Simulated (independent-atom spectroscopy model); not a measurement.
Line intensities are computed for a thin foil, without absorption or detector efficiency. Only a fixed set of main lines is modelled (Kα, Kβ; from Sc Lℓ, Lη, Lα, Lβ1-4,6,15, Lγ1-3; from Gd Mα and Mβ, which are rough), and Siegbahn partners within 80 eV are merged at their weighted mean. Lines under 0.5 % are left out. Conditions: 200 keV beam, spectrum up to 10 keV.

Problem. Every element of the compound shows at least one peak. Which elements are present, and in what ratio?

| energy (keV) | relative intensity |
| --- | --- |
| 1.979 | 100.0 |
| 2.052 | 38.7 |
| 2.996 | 22.9 |
| 3.147 | 13.4 |
| 8.041 | 3.0 |
| 9.167 | 62.7 |
| 9.650 | 0.63 |

In this model the signal per atom, relative to the largest, is 0.874 for the peak at 1.979, 1.00 for the peak at 2.996.

Solution. ThIr₅. Assignments: 1.979 Ir Mα1,2, 2.052 Ir Mβ, 2.996 Th Mα1,2, 3.147 Th Mβ, 8.041 Ir Lℓ, 9.167 Ir Lα1,2, 9.650 Ir Lη. Intensity over signal per atom gives Ir 100.0/0.874 ≈ 110, Th 22.9/1.00 ≈ 23, in the ratio 5 : 1.
